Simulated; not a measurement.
**Quadrupolar parameters in SiMo₃ at a changed volume**

The cell is an entry of the Crystallography Open Database (COD), relaxed with PBE at fixed cell and then changed (volume scaled by 1.04, ions relaxed).

Space group Pm-3n (No. 223); a = 4.9574 Å.

| site | Wyckoff | site symmetry | x | y | z |
| --- | --- | --- | --- | --- | --- |
| Si | 2a | m-3. | 0.0000 | 0.0000 | 0.0000 |
| Mo | 6c | -4m.2 | 0.2500 | 0.0000 | 0.5000 |

One atom of each set is listed.

Level of theory: DFT, PBE, plane waves and PAW, scalar-relativistic, 420 eV cutoff, Γ-centred 10×10×10 k-points, Fermi–Dirac smearing 0.05 eV.

C_Q = eQV_zz/h, which is 24.18 MHz for Q = 1 b and V_zz = 10²¹ V/m²; η = (V_xx − V_yy)/V_zz.

Mo-97: I = 5/2, Q = 255.0 mb. Q values from Pyykkö, Mol. Phys. 116, 1328 (2018).

Question: What field gradients does the calculation give at each kind of site?

Answer: 

```tsv
site	atoms	first shell	V_zz (10²¹ V/m²)	η	C_Q (MHz)
Si	2	12 Mo at 2.77 Å	0.00	–	–
Mo	6	10 Mo at 2.48–3.04 Å, 4 Si at 2.77 Å	2.49	0.00	15.4
```

An axis of threefold or higher order runs through Mo, so V_zz lies along it and η is zero. Si sits on a cubic site, where every gradient vanishes.

Si has no stable isotope with a ground-state quadrupole moment in the table, so no C_Q is given.

With no gap above 0.1 eV, as in a metal, the gradients can converge slowly in k. Without spin–orbit coupling (the program notes it for Mo) the gradients can shift by some per cent, and by up to a factor of two, as the program warns. At this changed cell the PBE pressure is -7 GPa.

The relaxation (1 step) took 15 s of wall time (15 s of CPU time) and 0.65 GiB at its peak, on 1 thread of Intel Xeon 6975P-C (Granite Rapids) (x86_64; 16 cores open to the job, memory cap 3.0 GiB, no GPU), a shared host with a load of 0.5 a core.
